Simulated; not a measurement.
A starting guess for GaN:

```yaml
crystal:
  lattice:
    - [0.00000, 2.06845, 2.06845]
    - [2.06845, 0.00000, 2.06845]
    - [2.06845, 2.06845, 0.00000]
  atoms:
    - { symbol: N, position: [0.00000, 0.00000, 0.00000] }
    - { symbol: Ga, position: [0.50000, 0.50000, 0.50000] }
```

Question: What pressure does PBEsol in a plane-wave PAW code find here?

Answer: 15.8 GPa.

Question: Cell and atoms are relaxed under the start's symmetry. What changes?

Answer: The volume grows by 6.1 % and the energy changes by -25 meV/atom; space group Fm-3m. Structure at the end of this first relaxation, on a 10×10×10 k-mesh:
```yaml
crystal:
  lattice:
    - [0.00000, 2.10968, 2.10968]
    - [2.10968, 0.00000, 2.10968]
    - [2.10968, 2.10968, 0.00000]
  atoms:
    - { symbol: N, position: [0.00000, 0.00000, 0.00000] }
    - { symbol: Ga, position: [0.50000, 0.50000, 0.50000] }
```

This is a known high-pressure phase of the composition, computed here at zero pressure and temperature. Symmetry was held in the PBEsol relaxation; whether a distortion lowers the energy is not shown.

Potentials: the later of the program's two PAW sets.
